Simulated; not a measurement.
# Notes on InP

```yaml
crystal:
  lattice:
    - [0.00000, 2.98151, 2.98151]
    - [2.98151, 0.00000, 2.98151]
    - [2.98151, 2.98151, 0.00000]
  atoms:
    - { symbol: P, position: [0.25000, 0.25000, 0.25000] }
    - { symbol: In, position: [0.00000, 0.00000, 0.00000] }
```

Single point with PBE, no spin polarisation. Cutoff 420 eV, PAW datasets, 7×7×7 Γ-centred k mesh, fermi-dirac filling (width 0.0218 eV).

Question: Metal or insulator? Give the gap.

Answer: The gap is 0.43 eV, direct at the points sampled.

Question: Are the atoms at rest?

Answer: The forces vanish by the symmetry of the sites.

Question: What does the stress say?

Answer: The pressure is -0.1 GPa (compression positive), so with the atoms held at these fractions the cell is close to zero pressure.

Question: Which element gives electrons and which takes them?

Answer: Bader charges in e: In +0.88, P -0.88. In the mean In gives up most and P takes most.

Origin: a known structure type with other elements, at an estimated volume, so it need not be a known compound.

Time and hardware: the run behind this (2 atoms in its input) needed 21 s (wall time) on one thread (processor not recorded). The program was a development build.
